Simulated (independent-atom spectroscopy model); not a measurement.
Simulated microprobe data: single-scattering Monte Carlo (8000 tracks, Dirac elastic cross sections, Joy-Luo stopping), k-ratios against notional pure-element standards, absorption on the way out, no fluorescence or Coster-Kronig feeding. H to Be give no line.

Question: At 25 keV and take-off angle 40° a compound of density 6.464 g/cm³ gives the k-ratios Ti Kα 0.315, Sn Lα 0.597. It holds only these elements. What is its simplest formula?

Answer: The composition follows by iterating the matrix correction: Ti₅Sn₃, with mass fractions Ti 40.2 %, Sn 59.8 %. The matrix corrections, mass fraction over k-ratio, are Ti 1.28, Sn 1.00; the escaping fractions of the generated X-rays are Ti 0.68, Sn 0.81.

Run: 1.3 s of CPU time on 1 thread of Intel(R) Xeon(R) Processor @ 2.60GHz (shared host), peak memory 0.87 GiB. The time includes the standards where they had not yet been cached.
